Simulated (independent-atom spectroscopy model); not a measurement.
**X-ray reflectivity of Cr / InSb / SiC / La / Si**

Simulated: specular X-ray reflectivity by Parratt recursion with Névot-Croce roughness and Henke factors; no beam divergence or background; θ is the grazing angle of incidence, not 2θ. Photon energy 8047.8 eV; layers from the top.

| layer | density (g/cm³) | thickness (nm) | roughness of its top (nm) |
| --- | --- | --- | --- |
| Cr | 6.77 | 9.58 | 0.57 |
| InSb | 5.76 | 1.6 | 0.5 |
| SiC | 2.93 | 6.13 | 0.46 |
| La | 5.81 | 4.14 | 0.44 |
| Si | 2.33 | substrate | 0.19 |

(θ (°), log₁₀ R): (0.100, -0.03), (0.150, -0.04), (0.200, -0.06), (0.250, -0.10), (0.300, -0.18), (0.350, -0.43), (0.400, -0.54), (0.450, -0.80), (0.500, -1.62), (0.550, -2.41), (0.600, -1.72), (0.650, -1.94), (0.700, -2.52), (0.750, -2.32), (0.800, -2.23), (0.850, -2.59), (0.900, -3.75), (0.950, -3.27), (1.000, -2.98), (1.050, -3.14), (1.100, -3.30), (1.150, -3.26), (1.200, -3.48), (1.250, -4.34), (1.300, -4.00), (1.350, -3.54), (1.400, -3.65), (1.450, -4.45), (1.500, -4.62), (1.550, -3.90), (1.600, -3.93), (1.650, -4.59), (1.700, -5.13), (1.750, -4.20), (1.800, -4.10), (1.850, -4.47), (1.900, -5.82), (1.950, -5.21), (2.000, -4.95), (2.050, -5.52), (2.100, -5.72), (2.150, -4.95), (2.200, -4.88), (2.250, -5.30), (2.300, -6.59), (2.350, -5.58), (2.400, -5.45), (2.450, -5.88), (2.500, -5.68), (2.550, -5.19), (2.600, -5.10), (2.650, -5.31), (2.700, -5.73), (2.750, -5.82), (2.800, -5.75), (2.850, -5.97), (2.900, -6.21), (2.950, -5.91), (3.000, -5.76), (3.050, -5.88)

The reflectivity stays below one half from 0.35° on. Away from its ends the grid shows 13 minima deeper than 0.02 in log₁₀ R, and log₁₀ R is -5.9 at 3.05°.
